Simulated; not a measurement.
Problem. Each is relaxed and computed with PBE in a plane-wave PAW code. Which is the only metal?
A) SiCO4, I-4 (Si on 2a, C on 2c, O on 8g)
B) SiGe, P-6m2 (Ge on 1a, Si on 1f)
C) SiC, wurtzite
D) Si3Ge, P-4m2 (Si on 2g, Si on 1a, Ge on 1c)

Solution. B, SiGe, P-6m2 (Ge on 1a, Si on 1f). SiGe: metal; Si3Ge: gap 0.39 eV (indirect); SiC: gap 2.31 eV (indirect); SiCO4: gap 6.89 eV (indirect). Constructed cells (a structure type filled with these elements, in neither database checked): SiGe, P-6m2 (Ge on 1a, Si on 1f). Typed or built starts, not in the databases checked: Si3Ge, P-4m2 (Si on 2g, Si on 1a, Ge on 1c); SiCO4, I-4 (Si on 2a, C on 2c, O on 8g). All cells were relaxed under the symmetry of their starts (and spin orders); stability against distortions was not tested throughout. Scalar-relativistic: spin–orbit coupling is off unless named, which matters more the heavier the elements.

Potentials: the earlier of the program's two PAW sets.
